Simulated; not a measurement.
A starting guess for HfSiO4:

```
CELL_PARAMETERS angstrom
     -3.28625     3.28625     2.98160
      3.28625    -3.28625     2.98160
      3.28625     3.28625    -2.98160
ATOMIC_POSITIONS crystal
  Hf 0.75000 0.25000 0.50000
  Hf 0.00000 0.00000 0.00000
  Si 0.25000 0.75000 0.50000
  Si 0.50000 0.50000 0.00000
  O  0.13530 0.31980 0.81550
  O  0.06980 0.75430 0.68450
  O  0.50430 0.31980 0.18450
  O  0.06980 0.38530 0.31550
  O  0.61470 0.93020 0.68450
  O  0.68020 0.86470 0.18450
  O  0.24570 0.93020 0.31550
  O  0.68020 0.49570 0.81550
```

What pressure and largest force component does r²SCAN in a plane-wave PAW code find here?

1.1 GPa and 0.06 eV/Å.

Cell and atoms are relaxed under the start's symmetry. What changes?

The volume grows by 0.4 % and the energy changes by 0 meV/atom; space group I4_1/amd. Structure at the end of this first relaxation, on a 6×6×6 k-mesh:
```
CELL_PARAMETERS angstrom
     -3.29119     3.29119     2.98548
      3.29119    -3.29119     2.98548
      3.29119     3.29119    -2.98548
ATOMIC_POSITIONS crystal
  Hf 0.75000 0.25000 0.50000
  Hf 0.00000 0.00000 0.00000
  Si 0.25000 0.75000 0.50000
  Si 0.50000 0.50000 0.00000
  O  0.13525 0.31986 0.81539
  O  0.06986 0.75447 0.68461
  O  0.50447 0.31986 0.18461
  O  0.06986 0.38525 0.31539
  O  0.61475 0.93014 0.68461
  O  0.68014 0.86475 0.18461
  O  0.24553 0.93014 0.31539
  O  0.68014 0.49553 0.81539
```

The cell was relaxed with r²SCAN under the symmetry of its start. No spin polarisation was allowed. Scalar-relativistic: spin–orbit coupling is off unless named, which matters more the heavier the elements.

Potentials: the later of the program's two PAW sets.
